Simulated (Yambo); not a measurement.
Material: MoSeS (space group P-3m1, No. 164); a = b = 3.2201 Å, c = 12.4667 Å, α = β = 90.00°, γ = 120.00° (6 atoms in the cell). Cell and atoms were relaxed with PBE+D3(BJ) from Materials Project entry mp-1221404, within its symmetry.

With PBE (stringent potentials; pw.x of Quantum ESPRESSO, ONCV potentials, scalar-relativistic), the gap between the mesh's edge points (Γ → (0.167, 0.167, 0)) is 0.589 eV.

Question: Estimate the G0W0 gap between the same points from Yambo (6×6×1 Γ-centred k mesh, bands 21 to 116 and a 6 Ry block in the screening, 116 bands in G with the Bruneval-Gonze terminator, plasmon pole fitted at 27.2 eV).

Answer: The correction is 0.368 eV, giving 0.957 eV, 1.6 times the PBE value.  Convergence of the G0W0 settings was not tested. Spin-orbit splittings are left out.

The structure is a Materials Project entry; no match was found in the copy of COD used, and its stability was not checked.
